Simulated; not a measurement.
A: hypothetical Ta2N (anti-CdI2 type), a = 3.0667 Å, b = 3.0667 Å, c = 4.8845 Å, α = 90.00°, β = 90.00°, γ = 120.00°
B: hypothetical PtSe₂ (2H-MoS2 type, space group P6_3/mmc), a = b = 3.5911 Å, c = 11.2512 Å, α = β = 90.00°, γ = 120.00°
C: MoS2 (2H-MoS2 type, space group P6_3/mmc), a = 3.1730 Å, b = 3.1730 Å, c = 12.4366 Å, α = 90.00°, β = 90.00°, γ = 120.00°
D: SnSe (GeS type, space group Pnma), a = 11.536 Å, b = 4.121 Å, c = 4.578 Å, α = β = γ = 90.00°

Scan: energy against volume (even scaling of the relaxed cell, symmetry kept). All come from one method, each on a k mesh of its own. All were relaxed with their symmetry unable to fall. MoS2 is run without spin polarisation. PtSe2 is run without spin polarisation. PtSe2 was placed on the 2H-MoS2 prototype; in this space group it isn't among the measured cells at hand, so it is a hypothetical phase, unless it forms under other conditions; the measured ambient cells at hand have space group No. 164. Spin-orbit coupling is left out. Ta2N is run without spin polarisation. Ta2N was placed on the CdI2 prototype; in this space group it isn't among the measured cells at hand, so it is a hypothetical phase, unless it forms under other conditions.

Q: Order them by bulk modulus at fixed cell shape (fitted) (highest first) at the level r2SCAN+rVV10 (plane waves to 500 eV, PAW, scalar-relativistic).

A: A (297 GPa), C (75.2 GPa), B (48.4 GPa), D (32.0 GPa)

(A scan under strain: stresses follow from slopes of the energy per volume, elastic moduli from its curvatures.)
